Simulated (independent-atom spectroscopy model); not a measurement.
# X-ray reflectivity of W / CeO₂ / Au / InP

Model calculation of the specular X-ray reflectivity by Parratt recursion with Névot-Croce roughness and Henke factors; no beam divergence or background; θ is the grazing angle of incidence, not 2θ. Photon energy 8047.8 eV; layers from the top.

```csv
layer,density (g/cm³),thickness (nm),roughness of its top (nm)
W,17.97,2.2,0.62
CeO₂,6.58,6.3,0.5
Au,18.94,39,0.95
InP,4.81,substrate,0.8
```

| θ (°) | log₁₀ R |
| --- | --- |
| 0.07 | -0.01 |
| 0.09 | -0.02 |
| 0.11 | -0.02 |
| 0.13 | -0.03 |
| 0.15 | -0.03 |
| 0.17 | -0.04 |
| 0.19 | -0.04 |
| 0.21 | -0.05 |
| 0.23 | -0.05 |
| 0.25 | -0.06 |
| 0.27 | -0.07 |
| 0.29 | -0.08 |
| 0.31 | -0.09 |
| 0.33 | -0.11 |
| 0.35 | -0.13 |
| 0.37 | -0.16 |
| 0.39 | -0.20 |
| 0.41 | -0.28 |
| 0.43 | -0.40 |
| 0.45 | -0.65 |
| 0.47 | -1.20 |
| 0.49 | -1.37 |
| 0.51 | -0.77 |
| 0.53 | -0.53 |
| 0.55 | -0.47 |
| 0.57 | -0.51 |
| 0.59 | -0.59 |
| 0.61 | -0.66 |
| 0.63 | -0.76 |
| 0.65 | -0.87 |
| 0.67 | -0.92 |
| 0.69 | -1.09 |
| 0.71 | -1.24 |
| 0.73 | -1.28 |
| 0.75 | -1.47 |
| 0.77 | -1.74 |
| 0.79 | -1.71 |
| 0.81 | -1.81 |
| 0.83 | -2.13 |
| 0.85 | -2.04 |
| 0.87 | -1.91 |
| 0.89 | -2.05 |
| 0.91 | -2.13 |
| 0.93 | -1.91 |
| 0.95 | -1.86 |
| 0.97 | -1.99 |
| 0.99 | -2.03 |
| 1.01 | -1.89 |
| 1.03 | -1.87 |
| 1.05 | -2.01 |

The reflectivity stays below one half from 0.43° on. Away from its ends the grid shows 5 minima deeper than 0.02 in log₁₀ R, and log₁₀ R is -2.0 at 1.05°.
